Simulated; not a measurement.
## Quadrupolar parameters in SnO under strain

The cell is a measured structure from the Crystallography Open Database (COD), relaxed with PBE at fixed cell and then changed (z compressed by 1 %, ions relaxed).

```
Sn O
1.0
     3.79860    0.00000    0.00000
     0.00000    3.79860    0.00000
     0.00000    0.00000    4.79239
Sn O
2 2
Direct
  0.50000 0.00000 0.24437
  0.00000 0.50000 0.75563
  0.00000 0.00000 0.00000
  0.50000 0.50000 0.00000
```

Sites (sets of like atoms) are named by element and the number of their first atom in this list.

The numbers come from a DFT calculation (PBE, plane waves and PAW, scalar-relativistic, 420 eV cutoff, Γ-centred 12×12×10 k-points, Fermi–Dirac smearing 0.05 eV).

C_Q = eQV_zz/h, which is 24.18 MHz for Q = 1 b and V_zz = 10²¹ V/m²; η = (V_xx − V_yy)/V_zz.

¹⁷O: I = 5/2, Q = -25.58 mb. Quadrupole moments are those of Pyykkö's year-2017 table.

```
site  atoms (order as listed)     first shell  V_xx, V_yy, V_zz (10²¹ V/m²)     η  C_Q (MHz)
  Sn                     1, 2   4 O at 2.23 Å            8.80, 8.80, -17.59  0.00          –
   O                     3, 4  4 Sn at 2.23 Å            -0.32, -0.32, 0.64  0.00     -0.395
```

An axis of threefold or higher order runs through Sn and O, so V_zz lies along it and η is zero.

Sn has no stable isotope with a ground-state quadrupole moment in the table, so no C_Q is given.

The run finds no gap above 0.1 eV (a metal, or nearly one), so the gradients can move by 10 % or more with the k-mesh. Without spin–orbit coupling (the program notes it for Sn) the gradients can shift by some per cent, and by up to a factor of two, as the program warns. Semilocal functionals make gaps too small and can close them, so the real compound need not be a metal.

The relaxation (4 steps) took 28 s of wall time (28 s of CPU time) and 0.6 GiB at its peak, on 1 thread of Intel Xeon 6975P-C (Granite Rapids) (x86_64; 16 cores open to the job, memory cap 3.0 GiB, no GPU), a shared host with a load of 0.6 a core.
